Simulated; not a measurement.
A starting guess for Cu:

```
CELL_PARAMETERS angstrom
      8.84167     0.00000     0.00000
      0.00000     8.84167     0.00000
      0.00000     0.00000     4.58585
ATOMIC_POSITIONS crystal
  Cu 0.46547 0.87179 0.00000
  Cu 0.53453 0.12821 0.00000
  Cu 0.62821 0.96547 0.50000
  Cu 0.37179 0.03453 0.50000
  Cu 0.96547 0.62821 0.50000
  Cu 0.03453 0.37179 0.50000
  Cu 0.12821 0.53453 0.00000
  Cu 0.87179 0.46547 0.00000
  Cu 0.76068 0.43244 0.50000
  Cu 0.23932 0.56756 0.50000
  Cu 0.06756 0.26068 0.00000
  Cu 0.93244 0.73932 0.00000
  Cu 0.26068 0.06756 0.00000
  Cu 0.73932 0.93244 0.00000
  Cu 0.56756 0.23932 0.50000
  Cu 0.43244 0.76068 0.50000
  Cu 0.81879 0.18121 0.74933
  Cu 0.18121 0.81879 0.25067
  Cu 0.31879 0.31879 0.24933
  Cu 0.68121 0.68121 0.75067
  Cu 0.18121 0.81879 0.74933
  Cu 0.81879 0.18121 0.25067
  Cu 0.68121 0.68121 0.24933
  Cu 0.31879 0.31879 0.75067
  Cu 0.39497 0.60503 0.00000
  Cu 0.60503 0.39497 0.00000
  Cu 0.89497 0.89497 0.50000
  Cu 0.10503 0.10503 0.50000
  Cu 0.00000 0.00000 0.00000
  Cu 0.50000 0.50000 0.50000
```

Problem. What pressure and largest force component does the unnamed program at the r²SCAN level (PAW) find here?

Solution. -3.0 GPa and 0.35 eV/Å.

Problem. Cell and atoms are relaxed under the start's symmetry. What changes?

Solution. The volume shrinks by 2.3 % and the energy changes by -9 meV/atom; space group P4_2/mnm. Structure at the end of this first relaxation, on a coarse k-mesh:
```
CELL_PARAMETERS angstrom
      8.71258     0.00000     0.00000
      0.00000     8.71258     0.00000
      0.00000     0.00000     4.61605
ATOMIC_POSITIONS crystal
  Cu 0.46204 0.86678 0.00000
  Cu 0.53796 0.13322 0.00000
  Cu 0.63322 0.96204 0.50000
  Cu 0.36678 0.03796 0.50000
  Cu 0.96204 0.63322 0.50000
  Cu 0.03796 0.36678 0.50000
  Cu 0.13322 0.53796 0.00000
  Cu 0.86678 0.46204 0.00000
  Cu 0.76445 0.43343 0.50000
  Cu 0.23555 0.56657 0.50000
  Cu 0.06657 0.26445 0.00000
  Cu 0.93343 0.73555 0.00000
  Cu 0.26445 0.06657 0.00000
  Cu 0.73555 0.93343 0.00000
  Cu 0.56657 0.23555 0.50000
  Cu 0.43343 0.76445 0.50000
  Cu 0.81828 0.18172 0.74935
  Cu 0.18172 0.81828 0.25065
  Cu 0.31828 0.31828 0.24935
  Cu 0.68172 0.68172 0.75065
  Cu 0.18172 0.81828 0.74935
  Cu 0.81828 0.18172 0.25065
  Cu 0.68172 0.68172 0.24935
  Cu 0.31828 0.31828 0.75065
  Cu 0.40127 0.59873 0.00000
  Cu 0.59873 0.40127 0.00000
  Cu 0.90127 0.90127 0.50000
  Cu 0.09873 0.09873 0.50000
  Cu 0.00000 0.00000 0.00000
  Cu 0.50000 0.50000 0.50000
```

The start of the workflow was typed in or built on a structure type; neither database checked (COD, Materials Project) lists it. It is not the phase usual at ambient conditions (space group No. 225). The cell was relaxed with r²SCAN under the symmetry of its start; whether a distortion lowers the energy is not shown. No spin polarisation was allowed.

Potentials: the later of the program's two PAW sets.
